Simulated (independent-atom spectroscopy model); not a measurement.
# X-ray reflectivity of CuO / Si

Simulated: specular X-ray reflectivity by Parratt recursion with Névot-Croce roughness and Henke factors; no beam divergence or background; θ is the grazing angle of incidence, not 2θ. Photon energy 10000 eV; layers from the top.

```
layer  density (g/cm³)  thickness (nm)  roughness of its top (nm)
  CuO             5.71            7.84                       0.64
   Si             2.33       substrate                       0.79
```

(θ (°), log₁₀ R): (0.100, -0.03), (0.150, -0.06), (0.200, -0.22), (0.250, -0.44), (0.300, -0.71), (0.350, -1.05), (0.400, -1.49), (0.450, -2.05), (0.500, -2.73), (0.550, -3.01), (0.600, -2.80), (0.650, -2.72), (0.700, -2.77), (0.750, -2.93), (0.800, -3.19), (0.850, -3.54), (0.900, -3.99), (0.950, -4.32), (1.000, -4.25), (1.050, -4.14), (1.100, -4.12), (1.150, -4.19), (1.200, -4.35), (1.250, -4.60), (1.300, -4.91), (1.350, -5.24), (1.400, -5.43), (1.450, -5.44), (1.500, -5.41), (1.550, -5.44), (1.600, -5.54), (1.650, -5.71), (1.700, -5.94), (1.750, -6.20), (1.800, -6.45), (1.850, -6.62), (1.900, -6.69), (1.950, -6.75), (2.000, -6.83), (2.050, -6.96), (2.100, -7.14), (2.150, -7.35), (2.200, -7.58), (2.250, -7.79), (2.300, -7.96), (2.350, -8.09), (2.400, -8.21), (2.450, -8.34), (2.500, -8.50), (2.550, -8.68)

The reflectivity stays below one half from 0.25° on. Away from its ends the grid shows 3 minima deeper than 0.02 in log₁₀ R, and log₁₀ R is -8.7 at 2.55°.
